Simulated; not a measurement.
An unnamed-code run. Input:

Unnamed-code input:
```yaml
crystal:
  lattice:
    - [0.0, 3.5873716503, 3.5873716503]
    - [3.5873716503, 0.0, 3.5873716503]
    - [3.5873716503, 3.5873716503, 0.0]
  atoms:
    - { symbol: K, position: [0.0, 0.0, 0.0] }
    - { symbol: I, position: [0.5, 0.5, 0.5] }
kpoints:
  mp_grid: { grid: [7, 7, 7] }
basis: { xc_grid: 2 }
hamiltonian:
  xc: pbe
  pseudopotentials: { kind: paw }
scf:
  occupations: { method: gaussian, width: 0.01 }
relax:
  f_tol: 0.01
  max_steps: 60
  cell: { stress_tol: 0.004 }
output: { eigenvalues: true }
```

Output (shortened):

```
Relaxation: its limit of steps is 60 (relax.max_steps)
Pseudopotentials: kind: paw
Pseudopotential: K, paw, valence charge 9
Pseudopotential: I, paw, valence charge 17
Functional definition: PBE
Crystal: 2 atoms, lattice volume = 92.333 Å³
Basis set: ecut = 420 eV, 1807 PW (Γ), exchange–correlation on 72×72×72 points (8 copies of the dense FFT grid, shifted against one another)
Bands: 17, of which v1, the nominal top of the filled ones, is band 13 counted from 1 (12 counted from 0)
Symmetry: 48 space group operations
Space group: Fm-3m (ITA 225), of the structure as read, at distance tolerance 4.5e-5 Å
k-points: 20 of 343
Initial wavefunctions: pseudopotential atomic-orbital guess
Eigensolver: davidson
Functional: x = pbe(κ = 0.804, μ = 0.2195149727645171), c = pbe(β = 0.06672455060314922)
SCF iter   1: F=—  HF=-9053.698340 eV  |F-HF|=—  |Δ(HF+E_count)|=         —  Δρ=2.21e-4  dr2=2.30e-5  ethr=1.77e-3  ⟨swp⟩=7.8  Hψ=2057  notcnv=0
all-band conjugate gradients solve this SCF's bands
preconditioner: auto → none
SCF iter   2: F=—  HF=-9053.697677 eV  |F-HF|=—  |Δ(HF+E_count)|=   6.63e-4  Δρ=2.08e-4  dr2=6.30e-5  ethr=8.84e-8  ⟨swp⟩=3.8  Hψ=1148  notcnv=0
SCF iter   3: F=—  HF=-9053.697662 eV  |F-HF|=—  |Δ(HF+E_count)|=   1.54e-5  Δρ=9.22e-5  dr2=8.44e-6  ethr=8.84e-8  ⟨swp⟩=2.0  Hψ=600  notcnv=0
SCF iter   4: F=—  HF=-9053.697671 eV  |F-HF|=—  |Δ(HF+E_count)|=   9.41e-6  Δρ=1.81e-5  dr2=3.21e-7  ethr=3.24e-8  ⟨swp⟩=2.0  Hψ=600  notcnv=0
iter 5 did not close the SCF: its close was put off for the readings that it lacked (scf_convergence_deferred on its scf_iter line)
SCF iter   5: F=-9053.697672 eV  HF=-9053.697672 eV  |F-HF|=3.56e-8  |Δ(HF+E_count)|=   1.07e-6  Δρ=4.60e-6  dr2=3.08e-8  ethr=1.24e-9  ⟨swp⟩=2.0  Hψ=601  notcnv=0
SCF iter   6: F=-9053.697672 eV  HF=-9053.697672 eV  |F-HF|=7.12e-9  |Δ(HF+E_count)|=   1.32e-8  Δρ=1.87e-6  dr2=5.66e-9  ethr=1.18e-10  ⟨swp⟩=3.9  Hψ=1452  notcnv=0
SCF 1 converged in 6 iterations: F = -9053.697672 eV  dr2 = 5.66e-9
relax step   1: F+E_penalty+E_count = -9053.69767214 eV  Δ(F+E_penalty+E_count) = +0.000e0 eV  max|allowed force component| = 0.0 eV/Å  Δτ_max = 0.0000 Å  P = +0.034 GPa  Ω = 92.333 Å³  (6 SCF iters, dr2 threshold 1.00e-7 eV, accepted)
density extrapolation: transplant  |δρ|_rms = 2.111e-2 e/Å³  SAD shift = 7.919e-4 e/Å³
Crystal: 2 atoms, lattice volume = 92.437 Å³
Initial density: handed on by an earlier stage of this run
Initial wavefunctions: those handed on with the density
iter 1 solved again at ethr=1.07e-8 eV; its pass at ethr=3.10e-3 eV (dr2=2.79e-6 eV) is discarded
SCF iter   1: F=—  HF=-9053.697689 eV  |F-HF|=—  |Δ(HF+E_count)|=         —  Δρ=3.21e-5  dr2=2.60e-6  ethr=1.07e-8  ⟨swp⟩=2.0  Hψ=2226  notcnv=0
preconditioner: auto → none
SCF iter   2: F=—  HF=-9053.697685 eV  |F-HF|=—  |Δ(HF+E_count)|=   3.68e-6  Δρ=1.04e-5  dr2=1.17e-7  ethr=9.99e-9  ⟨swp⟩=2.0  Hψ=472  notcnv=0
SCF iter   3: F=—  HF=-9053.697685 eV  |F-HF|=—  |Δ(HF+E_count)|=   1.65e-8  Δρ=4.71e-6  dr2=2.11e-8  ethr=4.48e-10  ⟨swp⟩=2.5  Hψ=601  notcnv=0
SCF iter   4: F=—  HF=-9053.697685 eV  |F-HF|=—  |Δ(HF+E_count)|=   4.49e-9  Δρ=1.44e-6  dr2=3.03e-9  ethr=8.11e-11  ⟨swp⟩=2.1  Hψ=396  notcnv=0
SCF iter   5: F=-9053.697685 eV  HF=-9053.697685 eV  |F-HF|=3.64e-11  |Δ(HF+E_count)|=  1.18e-10  Δρ=2.83e-7  dr2=8.83e-11  ethr=1.09e-11  ⟨swp⟩=4.5  Hψ=1266  notcnv=0
SCF 2 converged in 5 iterations: F = -9053.697685 eV  dr2 = 8.83e-11
relax step   2: F+E_penalty+E_count = -9053.69768540 eV  Δ(F+E_penalty+E_count) = -1.325e-5 eV  max|allowed force component| = 0.0 eV/Å  Δτ_max = 0.0000 Å  P = +0.022 GPa  Ω = 92.437 Å³  energy of the carried Pulay correction = -4.607e-6 eV  (5 SCF iters, dr2 threshold 2.83e-9 eV, accepted)
density extrapolation: transplant  |δρ|_rms = 2.109e-2 e/Å³  SAD shift = 1.452e-3 e/Å³
Crystal: 2 atoms, lattice volume = 92.626 Å³
Basis set: ecut = 420 eV, 1837 PW (Γ), exchange–correlation on 72×72×72 points (8 copies of the dense FFT grid, shifted against one another)
iter 1 solved again at ethr=3.48e-8 eV; its pass at ethr=3.10e-3 eV (dr2=9.05e-6 eV) is discarded
SCF iter   1: F=—  HF=-9053.697695 eV  |F-HF|=—  |Δ(HF+E_count)|=         —  Δρ=5.75e-5  dr2=8.18e-6  ethr=3.48e-8  ⟨swp⟩=2.0  Hψ=2230  notcnv=0
preconditioner: auto → none
SCF iter   2: F=—  HF=-9053.697690 eV  |F-HF|=—  |Δ(HF+E_count)|=   5.82e-6  Δρ=1.93e-5  dr2=3.92e-7  ethr=3.14e-8  ⟨swp⟩=2.0  Hψ=475  notcnv=0
SCF iter   3: F=—  HF=-9053.697690 eV  |F-HF|=—  |Δ(HF+E_count)|=   2.43e-7  Δρ=8.54e-6  dr2=7.05e-8  ethr=1.51e-9  ⟨swp⟩=2.4  Hψ=593  notcnv=0
SCF iter   4: F=—  HF=-9053.697690 eV  |F-HF|=—  |Δ(HF+E_count)|=   1.73e-8  Δρ=1.35e-6  dr2=3.28e-9  ethr=2.71e-10  ⟨swp⟩=2.1  Hψ=413  notcnv=0
SCF iter   5: F=-9053.697690 eV  HF=-9053.697690 eV  |F-HF|=1.16e-10  |Δ(HF+E_count)|=   1.37e-9  Δρ=3.42e-7  dr2=8.32e-11  ethr=4.56e-12  ⟨swp⟩=5.6  Hψ=1360  notcnv=0
SCF 3 converged in 5 iterations: F = -9053.697690 eV  dr2 = 8.32e-11
relax step   3: F+E_penalty+E_count = -9053.69768981 eV  Δ(F+E_penalty+E_count) = -4.411e-6 eV  max|allowed force component| = 0.0 eV/Å  Δτ_max = 0.0000 Å  P = +0.000 GPa  Ω = 92.626 Å³  energy of the carried Pulay correction = -1.306e-5 eV  (5 SCF iters, dr2 threshold 1.18e-9 eV, accepted)
Crystal: 2 atoms, lattice volume = 92.626 Å³
Initial wavefunctions: pseudopotential atomic-orbital guess (no wavefunctions were taken with the density)
iter 1 solved again at ethr=4.03e-7 eV; its pass at ethr=3.10e-3 eV (dr2=1.05e-4 eV) is discarded
SCF iter   1: F=—  HF=-9053.696967 eV  |F-HF|=—  |Δ(HF+E_count)|=         —  Δρ=1.00e-4  dr2=2.36e-7  ethr=4.03e-7  ⟨swp⟩=3.0  Hψ=2998  notcnv=0
preconditioner: auto → none
SCF iter   2: F=—  HF=-9053.697520 eV  |F-HF|=—  |Δ(HF+E_count)|=   5.53e-4  Δρ=5.02e-5  dr2=6.58e-8  ethr=9.09e-10  ⟨swp⟩=2.1  Hψ=564  notcnv=0
SCF iter   3: F=—  HF=-9053.697673 eV  |F-HF|=—  |Δ(HF+E_count)|=   1.53e-4  Δρ=1.95e-5  dr2=8.64e-9  ethr=2.53e-10  ⟨swp⟩=2.0  Hψ=481  notcnv=0
SCF iter   4: F=—  HF=-9053.697700 eV  |F-HF|=—  |Δ(HF+E_count)|=   2.68e-5  Δρ=7.85e-7  dr2=1.72e-10  ethr=3.32e-11  ⟨swp⟩=2.0  Hψ=480  notcnv=0
SCF iter   5: F=—  HF=-9053.697700 eV  |F-HF|=—  |Δ(HF+E_count)|=   3.01e-8  Δρ=1.06e-7  dr2=1.43e-11  ethr=6.60e-13 (applied; sched 1.00e-12)  ⟨swp⟩=2.0  Hψ=500  notcnv=0
SCF iter   6: F=—  HF=-9053.697700 eV  |F-HF|=—  |Δ(HF+E_count)|=  3.82e-11  Δρ=2.06e-8  dr2=4.05e-13  ethr=5.50e-14 (applied; sched 1.00e-12)  ⟨swp⟩=2.0  Hψ=496  notcnv=0
SCF iter   7: F=-9053.697700 eV  HF=-9053.697700 eV  |F-HF|=3.64e-12  |Δ(HF+E_count)|=  7.28e-12  Δρ=6.79e-9  dr2=8.31e-14  ethr=1.00e-12  ⟨swp⟩=4.9  Hψ=1160  notcnv=0
SCF 4 converged in 7 iterations: F = -9053.697700 eV  dr2 = 8.31e-14
relax step   4: F+E_penalty+E_count = -9053.69769968 eV  Δ(F+E_penalty+E_count) = -9.871e-6 eV  max|allowed force component| = 0.0 eV/Å  Δτ_max = 0.0000 Å  P =  0.000 GPa  Ω = 92.626 Å³  stress off target by 1.62e-5 GPa  SCF on the basis re-selected at this cell (its energy is not comparable with the rows above)  (7 SCF iters)
basis re-selected at this cell: Δ(F+E_penalty+E_count) = -9.871e-6 eV, ΔP =  0.000 GPa vs the last step
the relaxation is at rest under the 48 symmetry operations that the run kept from its start: a minimum is not shown …
SCF converged after 7 iterations
Free energy (F): -9053.697700 eV
Harris-Foulkes:  -9053.697700 eV  (|F-HF|=3.64e-12)
Internal energy: -9053.697700 eV  (E = F + TS)
E sigma→0 (E₀):  -9053.697700 eV
Fermi energy:    3.819979 eV
--- Per-component energies (eV) ---
  E_band       = -531.232148
  E_kinetic    = 442.607486
  E_local      = -2887.713524  (includes V_loc(G=0)·N_el)
  E_nonlocal   = -77.462754
  E_hartree    = 1365.941395
  E_xc         = -263.263727
  E_vxc        = -293.496973  (∫ρ·V_xc dr)
  E_paw        = -5599.002462  (= ΣΔE_a)
  E_vpaw       = -447.049178  (= ΣTr[D̂ρ^β])
  E_aug_tail   = -0.000010  (compensation charges beyond the density's cutoff)
  E_ewald      = -2034.804103
  E_smearing   =  0.000000  (= −TS)
  E_closure    = 0.000000  (closes the sum)
  Σ components = -9053.697700   (vs F -9053.697700, Δ=0.00e0)
  [band-id]    e_kinetic+e_local+e_nonlocal+2·e_hartree+e_vxc+e_vpaw+e_augmentation_tail = -531.232163   (vs E_band -531.232148, Δ=-1.50e-5)
--- Forces (eV/Å), atoms counted from 1 ---
  atom   1  K      0.00000000     0.00000000     0.00000000
  atom   2  I      0.00000000     0.00000000     0.00000000
  max |Σ_I F_I| component: 0.0 eV/Å
--- Stress (GPa, compression-positive) ---
       -0.000016       0.000000       0.000000
        0.000000      -0.000016       0.000000
        0.000000       0.000000      -0.000016
  P = ⅓ Tr σ =  0.0000 GPa ( 0.000 kbar)
  The stress holds the Pulay correction. Without it, at fixed plane waves, as pw.x and ABINIT print it: P = -0.0072 GPa
  The stress includes an estimate of the error left by incomplete SCF convergence (largest component 0.0000 GPa).
--- Band table (eV; the first three rows and the last of 20) ---
  k-point 0: bands = ["-40.8107", "-40.8107", "-40.8082", "-40.8082", "-40.8082", "-26.6924", "-10.1746", "-10.1746", "-10.1746", "-8.5396", "1.8922", "1.8922", "1.8922", "5.7478", "8.4132", "8.4132", "8.4132"]
  k-point 1: bands = ["-40.8107", "-40.8107", "-40.8082", "-40.8082", "-40.8082", "-26.6921", "-10.1970", "-10.1750", "-10.1750", "-8.4969", "1.5972", "1.8320", "1.8320", "6.2070", "8.3242", "8.6200", "8.6200"]
  k-point 2: bands = ["-40.8107", "-40.8107", "-40.8082", "-40.8082", "-40.8082", "-26.6914", "-10.2441", "-10.1758", "-10.1758", "-8.4033", "1.0723", "1.7042", "1.7042", "6.9938", "8.5508", "9.1413", "9.1413"]
  k-point 19: bands = ["-40.8107", "-40.8106", "-40.8082", "-40.8082", "-40.8082", "-26.6904", "-10.2222", "-10.2014", "-10.1898", "-8.3695", "1.1664", "1.1816", "1.4560", "7.9776", "8.5113", "8.7166", "9.9169"]
  band table: 17 of 17 bands, residual norms ≤ 1.0e-3 eV
--- Relaxed structure (3 steps of the walk, 3 accepted, 1 SCFs on fresh bases) ---
  F+E_penalty+E_count = -9053.69769968 eV   max|allowed force component| = 0.0 eV/Å   (the final SCF, on the basis selected at the relaxed cell)
to start a new deck from the relaxed geometry:
  cell:  # Å, volume = 92.6263 Å³
    - [0.0, 3.59115951707813, 3.59115951707813]
    - [3.59115951707813, 0.0, 3.59115951707813]
    - [3.59115951707813, 3.59115951707813, 0.0]
  atoms:
    - { symbol: K, position: [1.3631005013037144e-46, 0.0, 0.0] }
    - { symbol: I, position: [0.5, 0.5, 0.5] }
```

Cost: around 10 core-seconds (rough) on shared cores.

The PBE relaxation kept the symmetry of its start. Scalar-relativistic: spin–orbit coupling is off unless named, which matters more the heavier the elements.

Potentials: the later of the program's two PAW sets.

The unnamed code is a plane-wave DFT program.
